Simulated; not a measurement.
Relaxed-ion elastic tensor of IrO₂ (rutile, space group No. 136) in GPa (Voigt order), PBEsol (plane waves, PAW); density 11.81 g/cm³, 10.51 Å³ per atom.

```
     1    2    3    4    5    6
-  ---  ---  ---  ---  ---  ---
1  333  280  216  0.0  0.0  0.0
2  280  333  216  0.0  0.0  0.0
3  216  216  666  0.0  0.0  0.0
4  0.0  0.0  0.0  111  0.0  0.0
5  0.0  0.0  0.0  0.0  111  0.0
6  0.0  0.0  0.0  0.0  0.0  233
```

Question: Is the crystal mechanically stable?

Answer: Yes: the smallest eigenvalue of C is 53.3 GPa.

Question: Work out the Voigt, Reuss and Hill averages.

Answer: K_V = 306, K_R = 292, K_H = 299; G_V = 133, G_R = 76.2, G_H = 104 GPa.

Question: Give Young's modulus, Poisson's ratio, Pugh's ratio and the universal anisotropy index.

Answer: E = 9KG/(3K + G) = 280 GPa; ν = 0.34; K/G = 2.86 (ductile by the Pugh limit of 1.75); A_U = 5G_V/G_R + K_V/K_R − 6 = 3.75.

Question: Estimate the sound speeds and the Debye temperature.

Answer: v_l = √((K + 4G/3)/ρ) = 6090 m/s, v_t = √(G/ρ) = 2970 m/s, mean 3340 m/s; Θ = (h/k)(3n/4πV)^(1/3) v_m = 454 K.

Question: Solve the Christoffel equation for the three sound speeds along x, y, z.

Answer: Eigenvalues of C_ijkl n_j n_l equal ρv². In km/s, slowest first: x 3.07, 4.44, 5.31; y 3.07, 4.44, 5.31; z 3.07, 3.07, 7.51.

Question: How much does each axis shrink under pressure?

Answer: Linear compressibilities β_i = Σ_j S_ij (j = 1 to 3): x 1.4, y 1.4, z 0.57 per TPa.

Space group P4_2/mnm (rutile). The PBEsol relaxation kept the symmetry of its start. No spin polarisation was allowed. The volume moved by -16 % from the start of the relaxation. As this level gives no gap, shear constants depend on the k-mesh and smearing (Fermi–Dirac, 0.1 eV here). Scalar-relativistic: spin–orbit coupling is off unless named, which matters more the heavier the elements.

Potentials: the later of the program's two PAW sets.
